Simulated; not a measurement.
The relaxed structure here is a generated cell of Be: the first start was made by placing the elements on the sites of a structure type, and the end was not matched to a known phase here, so it may be hypothetical. Known forms of Be include space group No. 194.

A relaxed structure of Be. Space group I4₁/amd (No. 141), AFLOW prototype A_tI4_141_a (A5, as in Sn). Computed with PBE (plane waves to 420 eV, PAW, scalar-relativistic).

Space group I4₁/amd, origin choice 1 (No. 141); a = 4.218 Å, b = 4.218 Å, c = 2.112 Å, α = 90.00°, β = 90.00°, γ = 90.00°

```tsv
atom	site	symmetry	x	y	z
Be	4a	-4m2	0.0000	0.0000	0.0000
```
(The calculation used a cell of 2 atoms; values per cell refer to that cell.)

| Item | Result |
|---|---|
| Volume per atom | 9.39 Å³ |
| Band gap | zero (metallic) |
| Density of states at the Fermi level | about 0.27 states/eV/atom (0.05 eV Fermi–Dirac broadening, 24×24×24 k-mesh) |
| Shortest distances | Be–Be 2.11 Å |
| k-mesh | 24×24×24 |

No spin polarisation in the result.

The run could not lower the symmetry of its start; a shaken copy of this end point relaxes with PBE to Fm-3m (No. 225), 0.64 eV/atom lower.
